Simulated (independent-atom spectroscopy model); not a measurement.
Angle-resolved photoemission from 2.2 nm VO₂ on SiO₂

Simulated: angle-resolved photoelectron peak ratio of a uniform film on a substrate, with effective attenuation lengths from TPP-2M inelastic mean free paths (nominal band gaps) corrected for elastic scattering by the single-scattering albedo, Dirac-Hartree-Slater cross sections, magic-angle geometry in the dipole approximation. Angles are from the surface normal. Film VO₂ (4.17 g/cm³) on SiO₂ (2.2 g/cm³), photon energy 1253.6 eV, peaks V 2p3/2 (film) and Si 2s (substrate).

Attenuation lengths: 1.40 nm for the film peak in the film, 1.96 nm for the substrate peak in the film and 2.93 nm in the substrate.

The ratio is R = R∞·[1 − exp(−d/(L_f cos θ))]/exp(−d/(L_s cos θ)), with L_f and L_s the first two lengths and R∞ = 4.685 the ratio of the bulk signals, which holds the third.

| emission angle (°) | film/substrate ratio |
| --- | --- |
| 0 | 11.4 |
| 10 | 11.7 |
| 20 | 12.6 |
| 30 | 14.4 |
| 40 | 17.7 |
| 45 | 20.5 |
| 50 | 24.6 |
| 55 | 31.1 |
